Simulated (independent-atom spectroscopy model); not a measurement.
# X-ray reflectivity of Be / NbN / Al₂O₃

Simulated: specular X-ray reflectivity by Parratt recursion with Névot-Croce roughness and Henke factors; no beam divergence or background; θ is the grazing angle of incidence, not 2θ. Photon energy 8047.8 eV; layers from the top.

| layer | density (g/cm³) | thickness (nm) | roughness of its top (nm) |
| --- | --- | --- | --- |
| Be | 1.83 | 12.4 | 0.58 |
| NbN | 7.36 | 2.09 | 0.67 |
| Al₂O₃ | 3.95 | substrate | 0.7 |

(θ (°), log₁₀ R): (0.100, 0.00), (0.150, 0.00), (0.200, -0.01), (0.250, -0.04), (0.300, -0.73), (0.350, -1.15), (0.400, -1.25), (0.450, -1.42), (0.500, -1.70), (0.550, -2.06), (0.600, -2.34), (0.650, -2.33), (0.700, -2.27), (0.750, -2.31), (0.800, -2.46), (0.850, -2.73), (0.900, -3.02), (0.950, -3.15), (1.000, -3.10), (1.050, -3.08), (1.100, -3.17), (1.150, -3.37), (1.200, -3.68), (1.250, -3.97), (1.300, -4.01), (1.350, -3.94), (1.400, -3.96), (1.450, -4.11), (1.500, -4.39), (1.550, -4.81), (1.600, -5.16), (1.650, -5.07), (1.700, -4.96), (1.750, -5.00), (1.800, -5.19), (1.850, -5.56), (1.900, -6.20), (1.950, -7.15), (2.000, -6.52), (2.050, -6.21)

The reflectivity stays below one half from 0.3° on. Away from its ends the grid shows 5 minima deeper than 0.02 in log₁₀ R, and log₁₀ R is -6.2 at 2.05°.
